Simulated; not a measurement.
## AcN, relaxed from a CuPt-type start to space group Fm-3m (read at 0.02 Å)

The computed numbers are results of PBEsol, scalar-relativistic (no spin polarisation) in a plane-wave PAW code at 600 eV, 10×10×10 k-mesh, Gaussian smearing of 0.05 eV; PAW files: the program's generated set soft_2.

```
CELL_PARAMETERS angstrom
1.93664 1.11812 3.16231
-1.93664 1.11812 3.16231
0.00000 -2.23624 3.16231
ATOMIC_POSITIONS crystal
Ac 0.50000 0.50000 0.50000
N 0.00000 0.00000 0.00000
```

The start was a prototype's sites filled with these elements, not a measured cell.

The cell is relaxed to zero pressure at this level.

The cell has space group Fm-3m (read at 0.01 Å). In it the stress is 0.00, 0.00, 0.01, 0.00, 0.00, 0.00 GPa and the largest force component 0.000 eV/Å. Each change below starts from this cell, without further relaxation. Stress is in GPa, positive in compression, in the order xx, yy, zz, yz, xz, xy; energies are counted from the cell above and are free energies with the smearing's entropy, which match forces and stress in a metal.

Task: What happens when atom 2 (N) is moved by 0.20 Å along z?

Result: The energy changes by -23.9 meV per cell, and the force on it along the shift is 0.145 eV/Å (−F/u = -0.73 eV/Å²). Stress: 0.45, 0.45, 0.39, 0.00, 0.00, 0.00. The gap on the mesh goes from zero (metallic) to 0.22 eV.
| atom | Fx (eV/Å) | Fy | Fz |
| --- | --- | --- | --- |
| Ac1 | 0.000 | 0.000 | -0.145 |
| N2 | 0.000 | 0.000 | 0.145 |

Task: What stress follows from an engineering strain of 1 % in xz, atoms carried along?

Result: 0.01, 0.00, 0.02, 0.00, -0.57, -0.01 GPa; the energy changes by 0.7 meV per cell.
The change of the stress over the strain gives a clamped-atom stiffness of about 57 GPa for this component.

These numbers lack spin–orbit coupling. A displaced or strained copy of the relaxed cell lay 12.1 meV/atom lower, so the structure isn't a true minimum at this level.

Timing: 3 timed runs behind this (PBEsol single point; inputs of 2 atoms) took 4.3 to 9.6 s of wall time each, on 4 threads (processor not recorded). The program was a development build.
